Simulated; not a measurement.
Starting cell, W2C (CdI2 type, space group P-3m1):

```xyz
6
Lattice="6.0697 0.0000 0.0000 -1.5174 2.6282 0.0000 0.0000 0.0000 4.6568" Properties=species:S:1:pos:R:3 pbc="T T T"
C      0.0000     0.0000     0.0000
C      3.0348     0.0000     0.0000
W      0.0000     1.7522     1.1885
W      3.0348     1.7522     1.1885
W      1.5174     0.8761     3.4683
W      4.5522     0.8761     3.4683
```

In each cell atom 6 (W, nearest neighbour C at 2.117 Å; its periodic images, 3.0 Å or more away, move with it) moves by s·(0.577, 0.577, 0.577) (along Cartesian [111]), the rest being held.

Method: PBE-D3(BJ) (plane waves to 420 eV, PAW, scalar-relativistic). k mesh 7×14×8 (Γ-centred), Fermi-Dirac smearing 0.05 eV. The energy includes the smearing's −TS. With partly filled bands, energies and forces of such displacements shift with the k mesh and the smearing. Spin-orbit coupling is left out, though W is heavy. The PAW data are the program's earlier set. W2C is run without spin polarisation. W2C was placed on the CdI2 prototype; in this space group it isn't among the measured cells at hand, so whether it has been observed is unchecked. W2C was relaxed with its symmetry unable to fall. The zero of ΔE is the undisplaced structure. The last digit holds for this mesh only.

```json
[
 {"s (Å)": "-0.420", "ΔE (meV/cell)": "1115.4"},
 {"s (Å)": "-0.336", "ΔE (meV/cell)": "737.7"},
 {"s (Å)": "-0.252", "ΔE (meV/cell)": "427.0"},
 {"s (Å)": "-0.168", "ΔE (meV/cell)": "195.1"},
 {"s (Å)": "-0.084", "ΔE (meV/cell)": "49.4"},
 {"s (Å)": "0.000", "ΔE (meV/cell)": "0.0"},
 {"s (Å)": "0.084", "ΔE (meV/cell)": "61.8"},
 {"s (Å)": "0.168", "ΔE (meV/cell)": "259.3"},
 {"s (Å)": "0.252", "ΔE (meV/cell)": "629.2"},
 {"s (Å)": "0.336", "ΔE (meV/cell)": "withheld"},
 {"s (Å)": "0.420", "ΔE (meV/cell)": "2032.8"}
]
```

**Question.** Fit a polynomial form (powers 2, 3, 4) to the given rows and predict ΔE at s = 0.336.

**Answer.** Least squares on the 10 given rows: ΔE = (7977)·s² + (6189)·s³ + (5386)·s⁴, in meV/cell with s in Å; root-mean-square residual 2.44 meV/cell. At 0.336 the fit gives 1204.0 meV/cell; the calculation gives 1209.3 meV/cell, so the interpolation is off by -5.3 (-0.4 %). The quadratic term alone would give 900.6 meV/cell.

(For displaced atoms, the force is minus the slope of the energy, and its curvature is a force constant, which sets phonon frequencies.)
